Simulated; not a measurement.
ZnGeP₂:
```
CELL_PARAMETERS angstrom
     -2.72338     2.72338     5.36529
      2.72338    -2.72338     5.36529
      2.72338     2.72338    -5.36529
ATOMIC_POSITIONS crystal
  Ge 0.50000 0.50000 0.00000
  Ge 0.25000 0.75000 0.50000
  Zn 0.00000 0.00000 0.00000
  Zn 0.75000 0.25000 0.50000
  P  0.37500 0.37919 0.50419
  P  0.62081 0.12500 0.99581
  P  0.87500 0.87081 0.49581
  P  0.12919 0.62500 0.00419
```

Relaxed with r²SCAN.

Map the valence electron density (e/Å³), cut off at 0.7 on the plane through (0.500, 0.500, 0.000) spanned by u = [1, 1, 0] and v = [1, -1, 0] in lattice vectors, from r²SCAN in a plane-wave PAW code.

x is the fraction of u, y of v (the angle between them is 90°; rows are the nearest grid lines); atoms in the plane: Ge at (0.00, 0.00), Ge at (0.50, 0.50), Zn at (0.00, 0.50), Zn at (0.50, 0.00), P at (0.38, 0.75), P at (0.88, 0.25), P at (0.38, 0.25), P at (0.88, 0.75).
```
|@@@@=:.        .-@@@@@@-.        .:=@@@@|
|@@@*-.        .:-#@@@@*:.        .:=%@@@|
|@@@=:.       .:-=*@@@@=.        .:-+#@@@|
|*=:.       .:-+#%#*+-:.       .:=*#@@%#*|
|-..       .:+#%@@@%=.        .-*%%%@@%+-|
|:.        .=#%+=%@@+.       .:=#@+-*@%+:|
|:.       .:+%%: :%%+.       .:+%%: :%%+:|
|:.        :=#@#*%@%+.        .-*%##@@%+:|
|-:..      .:-+#@@@%*-:.       .:=*%@%#+-|
|#+-.       .:-+*#%%%+-:.       .:=+***##|
|@@@+:.       .:-+#@@@@+:.        .:-*@@@|
|@@@@-.        .:=@@@@@@=:.        .-@@@@|
|@@@@-.        .:=@@@@@@=:.        .-@@@@|
|@@@+:.       .:-+#@@@@+:.        .:-*@@@|
|#+-.       .:-+*#%%%+-:.       .:=+***##|
|-:..      .:-+#@@@%*-:.       .:=*%@%#+-|
|:.        :=#@#*%@%+.        .-*%##@@%+:|
|:.       .:+%%: :%%+.       .:+%%: :%%+:|
|:.        .=#%+=%@@+.       .:=#@+-*@%+:|
|-..       .:+#%@@@%=.        .-*%%%@@%+-|
|*=:.       .:-+#%#*+-:.       .:=*#@@%#*|
|@@@=:.       .:-=*@@@@=.        .:-+#@@@|
|@@@*-.        .:-#@@@@*:.        .:=%@@@|
|@@@@=:.        .-@@@@@@-.        .:=@@@@|
```
Scale: ten equal steps from 0.019 (start of ' ') to 0.700 (end of '@'), in the order ' .:-=+*#%@'; x runs from 0.000 to 1.00, y from 0.000 (bottom) to 1.00 (top).

The density is the valence pseudo-density with augmentation charge, so density and ELF within about 1 Å of a nucleus are not all-electron values.

Space group I-42d (chalcopyrite). The cell was relaxed with r²SCAN under the symmetry of its start; of distortions, only those at the zone centre were tested.

Potentials: the later of the program's two PAW sets.
